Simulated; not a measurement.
# PaPdSi (BaPtSb-type structure)

Level of theory: DFT, PBEsol, scalar-relativistic, collinear spin; plane waves to 420 eV with PAW datasets, Γ-centred 8×8×8 mesh, 0.05 eV Gaussian smearing. The datasets are the program's generated set soft_2.

```
CELL_PARAMETERS angstrom
4.21264 0.00000 0.00000
-2.10632 3.64825 0.00000
0.00000 0.00000 3.67544
ATOMIC_POSITIONS crystal
Pa 0.00000 0.00000 0.00000
Pd 0.66667 0.33333 0.50000
Si 0.33333 0.66667 0.50000
```

The cell came from substitution into a structure type; whether the compound takes it is for experiment to say.

Magnetic state: non-magnetic, site spin moments none.

Path: Γ–M–K–Γ–A–L–H–A | L–M | H–K, with Γ = (0.000, 0.000, 0.000), M = (0.500, 0.000, 0.000), K = (0.333, 0.333, 0.000), A = (0.000, 0.000, 0.500), L = (0.500, 0.000, 0.500), H = (0.333, 0.333, 0.500) in reciprocal vectors of the calculation's cell.

Bands as a text map, energy in eV from the Fermi level (dashes), each leg drawn with the same width, + spin up, o spin down, # both:
```
  5.57 |  ##               #     #  ## #  ####  #  ##   ####   #    ## #   
  5.14 |  ##              ##     #### #  ###########   # ####   #  #       
  4.71 |  # #            # #   ## ##    #     ########      #####  #  # #  
  4.29 |## ######       # # ###    #####   ###      # ###### ##  ## ## #   
  3.86 |####### ###### #  #####   #      ##          #      #####     #  # 
  3.43 |      ### #   #  #     # #      #                      ####    ## #
  3.00 |#        ###    #    ## #      #              #                 ## 
  2.57 | ##         ####    #  # #  ###                ###               ##
  2.14 |   #  ##########  ##      ## #                  #        ##      ##
  1.71 |    ##       #####            ##               #       ##      ## #
  1.29 |##### ##########  #################################################
  0.86 |###################################################################
  0.43 |   ################           ##################  #################
  0.00 |###-##############-###---######----########-----#####---#######---#
 -0.43 |  #######        ###  ######## ####       ### ####      ####    ## 
 -0.86 |########           ######     #         ## #####      ##  # #  #   
 -1.29 |##      ##       ## ##  #      #       #     # #    ##  ##   ##    
 -1.71 |  #       #        #           ###############    ##  ##   ###     
 -2.14 |   #       #    # #      #      #####         #   ## #        #    
 -2.57 |    #       ## # #        ## ###  # #############   #      ##  #   
 -3.00 |     #        # #           #  ######        #   ### #       ######
 -3.43 |      #   ######              #      ########  #    #####  ########
 -3.86 |###### #################        ##############  # ##########    ###
 -4.29 |     ########  ####     ######## ###############################   
 -4.71 |  #####     ######### ######## ###  #####  ## # ##             ####
 -5.14 |####       #####  ######      ######  ###   ####  #####      ##   #
 -5.57 |  ### #####     ####    #######          ###   ###     ######      
 -6.00 |     #                                                             
        Γ      M      K      Γ      A      L      H      AL       MH      K
```

Q: By these bands, is it a metal or an insulator, and if it has a gap, where are the band edges on this path?

A: A metal: bands cross the Fermi level.

The calculation's cell holds 35 valence electrons, an odd number. Without magnetic order each band takes two, so one stays part-filled and the crystal must be a metal. (Only strong correlation, outside this picture, could make a Mott insulator of it.)

No spin–orbit coupling, a notable omission for heavy elements. The run wasn't fully tested for a lower electronic state. The starting moments died out; a magnetic state reached from other starts isn't excluded.

A run of the calculation behind this (3 atoms in its input, 2 SCF iterations) took 33 s of wall time on 4 threads of Arm Neoverse V1. The command was `dft run input.yaml --threads 4 --pin off --max-ram 4096MiB --backend cpu --events-out ev --progress --plain --runs-dir out`. The host was shared with other jobs. The program was a development build.
